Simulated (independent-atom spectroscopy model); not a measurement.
# Angle-resolved photoemission from 0.43 nm Al on MgO

Model calculation of the angle-resolved photoelectron peak ratio of a uniform film on a substrate, with effective attenuation lengths from TPP-2M inelastic mean free paths (nominal band gaps) corrected for elastic scattering by the single-scattering albedo, Dirac-Hartree-Slater cross sections, magic-angle geometry in the dipole approximation. Angles are from the surface normal. Film Al (2.58 g/cm³) on MgO (3.58 g/cm³), photon energy 9251.7 eV, peaks Al 1s (film) and Mg 1s (substrate).

Attenuation lengths: 12.5 nm for the film peak in the film, 12.9 nm for the substrate peak in the film and 12.8 nm in the substrate.

The ratio is R = R∞·[1 − exp(−d/(L_f cos θ))]/exp(−d/(L_s cos θ)), with L_f and L_s the first two lengths and R∞ = 1.457 the ratio of the bulk signals, which holds the third.

```
emission angle (°)  film/substrate ratio
                 0                0.0509
                10                0.0517
                20                0.0542
                30                0.0589
                40                0.0668
                45                0.0724
                50                0.0799
                55                0.0898
```
